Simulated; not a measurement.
MgSe:
```xyz
2
Lattice="0.0000 2.7542 2.7542 2.7542 0.0000 2.7542 2.7542 2.7542 0.0000" Properties=species:S:1:pos:R:3 pbc="T T T"
Se     0.0000     0.0000     0.0000
Mg     2.7542     2.7542     2.7542
```

Relaxed with PBE.

**Question.** Give charges and volumes of the independent atoms from Bader basins, PBE (plane waves, PAW).

**Answer.** 

```tsv
atom	Bader charge (e)	Bader volume (Å³)
Se1	-1.64	35.3
Mg2	+1.64	6.5
```

Space group Fm-3m (rock salt). The cell was relaxed with PBE under the symmetry of its start.

Potentials: the later of the program's two PAW sets.
